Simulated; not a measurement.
ZnO2 in space group Pa-3 (No. 205; Zn on 4a, O on 8c) under volume change, r²SCAN (plane waves, PAW), atoms relaxed at each volume in a fixed cubic cell.

| V (Å³/atom) | E − E(relaxed) (meV/atom) | P (GPa) | gap on the k-mesh (eV) |
|---|---|---|---|
| 8.773 | [?] | [?] | [?] |
| 9.062 | 20.0 | 11.72 | 3.01 |
| 9.352 | 4.7 | 5.37 | 2.96 |
| 9.641 | 0.0 | 0.00 | 2.90 |
| 9.930 | 4.2 | -4.53 | 2.83 |
| 10.219 | 16.0 | -8.35 | 2.76 |
| 10.508 | [?] | [?] | [?] |

Question: Fill in the missing entries.

Answer: 
- 8.773, E − E(relaxed) (meV/atom): 47.7
- 8.773, P (GPa): 19.22
- 8.773, gap on the k-mesh (eV): 3.06
- 10.508, E − E(relaxed) (meV/atom): 34.1
- 10.508, P (GPa): -11.60
- 10.508, gap on the k-mesh (eV): 2.68

Question: What does a third-order Birch–Murnaghan fit give for V₀, B₀ and B′?

Answer: V₀ = 9.64 Å³/atom, B₀ = 164 GPa, B′ = 4.6.

Question: How does the gap respond to pressure near equilibrium?

Answer: dE_g/d ln V ≈ -2.2 eV, so dE_g/dP = −(dE_g/d ln V)/B₀ ≈ 13 meV/GPa (for the gap sampled on this mesh).

The workflow started from a Materials Project entry (that database holds measured and hypothetical structures alike); the Crystallography Open Database copy checked does not list it. Its standing as an ambient phase is unchecked. The cell was relaxed with r²SCAN under the symmetry of its start; whether a distortion lowers the energy is not shown.

Potentials: the later of the program's two PAW sets.
